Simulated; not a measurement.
CrO₂:
```xyz
6
Lattice="4.3916 0.0000 0.0000 0.0000 4.3924 0.0000 0.0000 0.0000 2.8884" Properties=species:S:1:pos:R:3 pbc="T T T"
Cr     2.1958     2.1962     1.4442
Cr     0.0000     0.0000     0.0000
O      3.5277     0.8633     1.4442
O      0.8639     3.5291     1.4442
O      1.3319     1.3329     0.0000
O      3.0597     3.0595     0.0000
```
The run started spin-polarised and ended ferromagnetic.

Relaxed with PBEsol. Special points in fractions of this cell's reciprocal vectors: Γ (0.000, 0.000, 0.000); X (0.500, 0.000, 0.000); S (0.500, 0.500, 0.000); Y (0.000, 0.500, 0.000); Z (0.000, 0.000, 0.500); U (0.500, 0.000, 0.500); R (0.500, 0.500, 0.500); T (0.000, 0.500, 0.500).

Question: List the band energies nearest the Fermi level at these points for plane-wave PAW PBEsol.

Answer: In eV from the Fermi level; about four levels below and three above (degenerate sets whole), none deeper than 8.9 eV; points with the same levels are listed once.

| k | below | above |
|---|---|---|
| Γ ↑ | -1.15 -1.15 -1.13 -0.69 | 1.17 1.26 3.87 3.87 |
| X ↑ | -0.75 -0.75 -0.32 -0.32 | 0.36 0.36 3.38 3.38 |
| S ↑ | -1.49 -1.49 -1.13 -1.13 | 0.92 0.92 2.83 2.83 |
| Z ↑ | -0.64 -0.64 -0.03 -0.03 | 0.80 0.80 2.50 2.50 |
| U ↑ | -1.49 -1.49 -0.63 -0.63 | 0.97 0.97 1.72 1.72 |
| R ↑ | -0.63 -0.63 -0.30 -0.30 | 0.07 0.07 3.03 3.03 |
| Γ ↓ | -1.83 -1.47 -1.47 -1.03 | 0.79 0.83 1.07 1.07 |
| X ↓ | -3.04 -3.04 -1.87 -1.87 | 1.49 1.49 1.69 1.69 |
| S ↓ | -2.68 -2.68 -2.31 -2.31 | 0.82 0.82 1.09 1.09 |
| Y ↓ | -3.04 -3.04 -1.88 -1.88 | 1.49 1.49 1.69 1.69 |
| Z ↓ | -3.83 -3.83 -2.76 -2.76 | 1.58 1.58 2.01 2.01 |
| U ↓ | -3.34 -3.34 -2.21 -2.21 | 0.52 0.52 2.05 2.05 |
| R ↓ | -2.55 -2.55 -1.79 -1.79 | 1.20 1.20 1.88 1.88 |

Space group P4_2/mnm (rutile). The PBEsol relaxation kept the symmetry of its start. The final state is ferromagnetic, chosen from 5 collinear starts compared on coarse meshes (ties went to the first, and starts can fall back to one state), not a proven ground state. Textbook magnetic order: ferromagnetic. No Hubbard U is applied. The compound may be a true metal, but semilocal functionals without U, or a wrong spin order, can also close a gap. Point labels and valley counts follow the cell and symmetry of the run, lower than the named group.

Potentials: the later of the program's two PAW sets.
